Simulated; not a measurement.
Ge₂H:
```
CELL_PARAMETERS angstrom
      3.99750     0.00000     0.00000
     -1.99875     3.46194     0.00000
      0.00000     0.00000    40.00000
ATOMIC_POSITIONS crystal
  Ge 0.66667 0.33333 0.45004
  Ge 0.00000 0.00000 0.46957
  Ge 0.00000 0.00000 0.53043
  Ge 0.33333 0.66667 0.54996
  H  0.66667 0.33333 0.41155
  H  0.33333 0.66667 0.58845
```
Free-standing layer in the xy plane with vacuum along z and no interaction between images.

Relaxed with r²SCAN+D4.

Q: Tabulate the total density of states from r²SCAN+D4 (plane waves, PAW).

A: States/eV per cell of 6 atoms, means over 0.25 eV bins, energy of the bin centre from the valence-band maximum.

| E (eV) | total |
|---|---|
| -7.85 | 0.77 |
| -7.60 | 1.28 |
| -7.35 | 2.71 |
| -7.10 | 2.15 |
| -6.85 | 0.68 |
| -6.60 | 0.59 |
| -6.35 | 0.55 |
| -6.10 | 0.53 |
| -5.85 | 0.54 |
| -5.60 | 0.60 |
| -5.35 | 0.89 |
| -5.10 | 0.69 |
| -4.85 | 0.00 |
| -4.60 | 0.00 |
| -4.35 | 4.88 |
| -4.10 | 1.36 |
| -3.85 | 1.90 |
| -3.60 | 3.75 |
| -3.35 | 2.75 |
| -3.10 | 2.18 |
| -2.85 | 2.01 |
| -2.60 | 2.31 |
| -2.35 | 3.67 |
| -2.10 | 4.28 |
| -1.85 | 3.58 |
| -1.60 | 2.63 |
| -1.35 | 1.62 |
| -1.10 | 1.14 |
| -0.85 | 0.77 |
| -0.60 | 0.50 |
| -0.35 | 0.40 |
| -0.10 | 0.27 |
| 0.15 | 0.00 |
| 0.40 | 0.00 |
| 0.65 | 0.00 |
| 0.90 | 0.00 |
| 1.15 | 0.02 |
| 1.40 | 0.07 |
| 1.65 | 0.28 |
| 1.90 | 1.41 |
| 2.15 | 2.02 |
| 2.40 | 2.47 |
| 2.65 | 2.24 |
| 2.90 | 2.93 |
| 3.15 | 3.46 |
| 3.40 | 3.39 |
| 3.65 | 4.72 |
| 3.90 | 2.52 |
| 4.15 | 1.33 |
| 4.40 | 5.30 |

Space group P-3m1 (diamond (111) sheet of 2 bilayers). The layer was typed in or built on a layer type; whether it exists free-standing was not checked. The cell was relaxed with r²SCAN+D4 under the symmetry of its start; its stability against distortions is not shown here. Scalar-relativistic: spin–orbit coupling is off unless named, which matters more the heavier the elements.

Potentials: the later of the program's two PAW sets.
